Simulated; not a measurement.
The cell whose phonons are given is a generated cell of Ga2O3: the first start was made by placing the elements on the sites of a structure type, and the end was not matched to a known phase here, so it may be hypothetical. Known forms of Ga2O3 include space group No. 12, 167.

Phonons of a relaxed structure of Ga2O3 by density-functional perturbation theory (low response-accuracy setting, no LO–TO term) at the zone centre. Calculation: PBEsol (plane waves to 420 eV, PAW, scalar-relativistic). Γ-centred k-mesh 8×8×14, Fermi–Dirac smearing 0.05 eV. The values are rounded to 5 cm⁻¹; in metals and narrow-gap cells they move by 10 % and more with mesh and smearing.

```xyz
10
Lattice="5.6948 0.0000 0.0000 0.0000 5.6948 0.0000 0.0000 0.0000 2.8720" Properties=species:S:1:pos:R:3 pbc="T T T"
O      0.0000     0.0000     0.0000
O      2.8474     2.8474     0.0000
O      0.8066     3.6540     1.4360
O      3.6540     4.8882     1.4360
O      2.0408     0.8066     1.4360
O      4.8882     2.0408     1.4360
Ga     1.7247     4.5721     0.0000
Ga     4.5721     3.9701     0.0000
Ga     1.1227     1.7247     0.0000
Ga     3.9701     1.1227     0.0000
```

Space group P4/mbm (No. 127).

Are there soft modes? Where, and how strong?

It is dynamically unstable: imaginary modes at Γ (235i cm⁻¹).

Give the phonon wavenumbers.


```json
[
 {"q": "Γ", "wavenumbers (cm⁻¹; i marks imaginary)": "235i (×2), 200i, 175i (×2), 30i, 0 (×3), 140 (×2), 145, 205, 210, 270 (×2), 280, 285 (×2), 320, 325, 370, 405, 415, 480 (×2), 545 (×2), 600, 640"}
]
```

The atoms are displaced along the most unstable mode at Γ (one member of a degenerate set) (largest move 0.15 Å) and cell and atoms are relaxed. What results?

The pattern moves O by 1.00, Ga by 0.13 (largest amplitude of each element, relative to the largest of all) and lowers the symmetry to Pmc2₁ (No. 26) in a cell of 10 atoms. On relaxation it does not go back: it reaches Pmma (No. 51), 0.43 eV/atom below the parent; volume +19.0 %.

Ga$_{2}$O$_{3}$ has the orthorhombic space group Pmma (No. 51), Pearson symbol oP10. Conventional cell: a = 5.205 Å, b = 2.782 Å, c = 7.651 Å, α = β = γ = 90.00°. O1 on 2e is coordinated by 1 Ga at 1.774 Å and 2 Ga at 1.948 Å. O2 on 2b has 4 Ga at 1.998 Å (square planar). O3 on 2f is coordinated by 4 Ga at 2.041 Å. Ga1 on 2e has 1 O at 1.774 Å and 4 O at 1.998 Å. Ga2 on 2c is surrounded by 6 O at 1.948–2.041 Å (octahedral). (Neighbours: up to the widest gap in distance over summed covalent radii, below 1.35, at either atom; cation-cation and far metal-metal contacts left out.)

No spin polarisation in the result.
